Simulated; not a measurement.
### Question
HfRh (CsCl type, Pm-3m) is relaxed with DFT-PBE with PAW potentials. What lattice parameters of the conventional cell result?

### Answer
a = 3.274 Å.

The workflow started from a Materials Project entry (that database holds measured and hypothetical structures alike); the Crystallography Open Database files this formula in space group No. 221, but the cells were not matched. Whether it is the stable phase at ambient conditions was not checked. The PBE relaxation kept the symmetry of its start; of distortions, only those at the zone centre were tested. The run is not spin-polarised. Spin–orbit coupling is left out wherever it is not named.

Potentials: the later of the program's two PAW sets.
